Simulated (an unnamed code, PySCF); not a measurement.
Task: Find candidates with atomisation energy De 75 to 110 kcal/mol (CCSD(T)/CBS(def2-TZVPPD,def2-QZVPPD), the unnamed code); dipole moment 0.69 to 1 D (ωB97X/def2-TZVPD, PySCF).

Result: One answer among several that fit: 

```tsv
substance	atomisation energy De	dipole moment	conditions
BrSi (SMILES [Si]Br, multiplicity 2)	89.3 kcal/mol	0.86 D	geometry B3LYP-D3(BJ)/def2-TZVP (unnamed code). Frozen core, no spin-orbit coupling; gas phase, geometry PBE0-D3(BJ)/def2-TZVP
```

Stability and synthesis are not judged here.
